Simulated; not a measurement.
SiO2:
```cif
data_O4Si2
_chemical_formula_sum 'Si2 O4'
_space_group_name_H-M_alt 'P42/mnm'
_space_group_IT_number 136
_space_group_name_Hall '-P 4n 2n'
_cell_length_a 4.19451
_cell_length_b 4.19451
_cell_length_c 2.67822
_cell_angle_alpha 90.000
_cell_angle_beta 90.000
_cell_angle_gamma 90.000
loop_
_atom_site_label
_atom_site_type_symbol
_atom_site_symmetry_multiplicity
_atom_site_Wyckoff_symbol
_atom_site_fract_x
_atom_site_fract_y
_atom_site_fract_z
_atom_site_occupancy
Si1 Si 2 a 0.00000 0.00000 0.00000 1
O1 O 4 f 0.30605 0.30605 0.00000 1
```

Relaxed with PBEsol.

**Question.** Which orbitals make up the states near the band edges at the PBEsol level (PAW)?

**Answer.** Top 1 eV of the valence band: O 2p 98 %. Bottom 1 eV of the conduction band: Si 3s 48 %, O 2s 37 %, O 2p 9 %. Projections are on Löwdin-orthogonalised atomic valence shells; empty p or d shells of many metals are not among them.

**Question.** Tabulate the density of states.

**Answer.** States/eV per cell of 6 atoms, in 0.25 eV bins, energy from the valence-band maximum.

```
E (eV)  total  O 2p  Si 3p  Si 3s
------  -----  ----  -----  -----
-7.85    2.43  1.75   0.47   0.09
-7.60    1.91  1.39   0.35   0.08
-7.35    1.73  1.27   0.30   0.08
-7.10    1.79  1.32   0.30   0.08
-6.85    1.97  1.46   0.34   0.08
-6.60    2.25  1.69   0.39   0.08
-6.35    2.93  2.23   0.49   0.08
-6.10    2.71  2.08   0.42   0.08
-5.85    2.74  2.14   0.39   0.06
-5.60    2.54  2.03   0.33   0.06
-5.35    2.53  2.04   0.33   0.04
-5.10    2.44  1.99   0.31   0.04
-4.85    2.29  1.92   0.25   0.03
-4.60    2.46  2.10   0.24   0.02
-4.35    3.19  2.76   0.27   0.03
-4.10    2.96  2.62   0.20   0.02
-3.85    3.32  3.02   0.16   0.02
-3.60    4.40  4.07   0.16   0.02
-3.35    4.17  3.92   0.10   0.01
-3.10    2.65  2.50   0.05   0.01
-2.85    2.18  2.06   0.04   0.01
-2.60    2.60  2.45   0.05   0.01
-2.35    3.50  3.32   0.04   0.02
-2.10    3.42  3.27   0.04   0.02
-1.85    3.40  3.29   0.03   0.01
-1.60    4.41  4.29   0.02   0.01
-1.35    3.38  3.29   0.02   0.00
-1.10    2.60  2.54   0.02   0.00
-0.85    1.12  1.09   0.01   0.00
-0.60    0.65  0.63   0.01   0.00
-0.35    0.37  0.36   0.00   0.00
-0.10    0.12  0.12   0.00   0.00
0.15     0.00  0.00   0.00   0.00
0.40     0.00  0.00   0.00   0.00
0.65     0.00  0.00   0.00   0.00
0.90     0.00  0.00   0.00   0.00
1.15     0.00  0.00   0.00   0.00
1.40     0.00  0.00   0.00   0.00
1.65     0.00  0.00   0.00   0.00
1.90     0.00  0.00   0.00   0.00
2.15     0.00  0.00   0.00   0.00
2.40     0.00  0.00   0.00   0.00
2.65     0.00  0.00   0.00   0.00
2.90     0.00  0.00   0.00   0.00
3.15     0.00  0.00   0.00   0.00
3.40     0.00  0.00   0.00   0.00
3.65     0.00  0.00   0.00   0.00
3.90     0.00  0.00   0.00   0.00
4.15     0.00  0.00   0.00   0.00
4.40     0.00  0.00   0.00   0.00
4.65     0.00  0.00   0.00   0.00
4.90     0.00  0.00   0.00   0.00
5.15     0.00  0.00   0.00   0.00
5.40     0.00  0.00   0.00   0.00
5.65     0.05  0.00   0.00   0.03
5.90     0.09  0.01   0.00   0.05
6.15     0.14  0.01   0.01   0.07
6.40     0.20  0.02   0.01   0.09
6.65     0.33  0.05   0.01   0.14
6.90     0.52  0.08   0.02   0.22
7.15     1.03  0.18   0.08   0.44
7.40     1.68  0.31   0.13   0.73
7.65     2.28  0.45   0.19   1.00
7.90     2.51  0.53   0.23   1.11
8.15     1.98  0.43   0.21   0.85
8.40     1.89  0.36   0.40   0.65
8.65     1.58  0.27   0.46   0.45
8.90     1.54  0.24   0.56   0.35
9.15     1.49  0.24   0.59   0.31
9.40     1.30  0.20   0.57   0.23
9.65     1.33  0.20   0.63   0.19
9.90     1.69  0.20   0.90   0.15
10.15    2.19  0.24   1.19   0.16
```

Space group P4_2/mnm (rutile). This is a known high-pressure phase of the composition, computed here at zero pressure and temperature. The PBEsol relaxation kept the symmetry of its start; its stability against distortions is not shown here.

Potentials: the earlier of the program's two PAW sets. The files were generated under PBE; for other functionals the program regenerates the frozen cores, and for LDA and PBEsol the local potential too.
